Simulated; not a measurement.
VN:
```
CELL_PARAMETERS angstrom
      0.00000     2.05827     2.05827
      2.05827     0.00000     2.05827
      2.05827     2.05827     0.00000
ATOMIC_POSITIONS crystal
  V  0.00000 0.00000 0.00000
  N  0.50000 0.50000 0.50000
```

Relaxed with PBE. Special points in fractions of this cell's reciprocal vectors: Γ (0.000, 0.000, 0.000); X (0.500, 0.000, 0.500); U (0.625, 0.250, 0.625); K (0.375, 0.375, 0.750); L (0.500, 0.500, 0.500); W (0.500, 0.250, 0.750).

### Question
List the band energies nearest the Fermi level at these points for the unnamed program at the PBE level (PAW).

### Answer
In eV from the Fermi level; about four levels below and three above (degenerate sets whole), none deeper than 8.9 eV; … stands for higher levels left out; points with the same levels are listed once.

```tsv
k	below	above
Γ	-2.22 -2.22 -2.22 -1.53 -1.53 -1.53	…
X	-6.67 -3.83 -3.65 -3.65	0.53 1.24 1.24
U	-6.53 -6.52 -5.04 -1.17	0.87 1.32 2.68
L	-6.10 -6.10	0.61 0.61 1.48
W	-6.23 -6.23 -5.98	0.15 0.15 1.24
```

Space group Fm-3m (rock salt). The PBE relaxation kept the symmetry of its start. The workflow began spin-polarised and lost its moments. The volume moved by -21 % from the start of the relaxation.

Potentials: the later of the program's two PAW sets.
